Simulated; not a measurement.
Ba2TaBiO6 in space group R-3 (No. 148; Ba on 6c, Ta on 3b, Bi on 3a, O on 18f) at seven volumes, plane-wave PAW r²SCAN, shape and atoms relaxed at each. One row is withheld.

| V (Å³/atom) | P (GPa) | gap on the k-mesh (eV) |
|---|---|---|
| 14.358 | ? | ? |
| 14.831 | 9.61 | 2.70 |
| 15.304 | 4.42 | 2.81 |
| 15.778 | 0.00 | 2.91 |
| 16.251 | -3.76 | 2.99 |
| 16.724 | -6.95 | 3.05 |
| 17.198 | -9.65 | 3.09 |

Q: Fit the shown pressures and predict the withheld one.

A: Third-order Birch–Murnaghan: P = (3/2)B₀(x^(7/2) − x^(5/2))[1 + (3/4)(B′ − 4)(x − 1)] with x = (V₀/V)^(2/3). Least squares on the six rows gives V₀ = 15.777 Å³/atom, B₀ = 135.5 GPa, B′ = 4.43. At V = 14.358, x = 1.0648 and P = 15.74 GPa. The run itself gave 15.66 GPa.

Q: Do the same for the gap.

A: A parabola in y = ln(V/V₀) gives E_g = 2.91 + (2.9)y + (-9)y² eV; at y = -0.0942 that is 2.56 eV. The run gave 2.56 eV.

The first step of the workflow began from a Materials Project structure, measured or hypothetical; the Crystallography Open Database copy checked does not list it. Its standing as an ambient phase is unchecked. The r²SCAN relaxation kept the symmetry of its start; whether a distortion lowers the energy is not shown. No spin polarisation was allowed. Scalar-relativistic: spin–orbit coupling is off unless named, which matters more the heavier the elements.

Potentials: the later of the program's two PAW sets.
